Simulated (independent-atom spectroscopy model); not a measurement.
Al₂Os: electron backscattering and penetration

Material: Al₂Os, density 9.809 g/cm³ (from a DFT-relaxed cell). Simulated by single-scattering Monte Carlo in a thick homogeneous target (6000 tracks per energy, so values carry statistical noise): Dirac partial-wave elastic cross sections of free atoms and continuous slowing down by the Joy-Luo formula, without straggling or secondary electrons. Tracks are followed down to 3 % of the beam energy or 100 eV, whichever is larger.

Beam tilt 0° from the normal.

```
beam (keV)  backscatter coefficient  mean exit energy / beam energy  depth holding 99 % of tracks (nm)  median deposition depth (nm)  radius holding 90 % of exits (nm)
         2                     0.36                            0.72                                 35                            10                                 15
        10                     0.40                            0.74                                340                           100                                170
        30                     0.42                            0.76                               1900                           560                               1000
```

Run: 1.4 s of CPU time on 1 thread of Intel(R) Xeon(R) Processor @ 2.60GHz (shared host), peak memory 0.87 GiB.
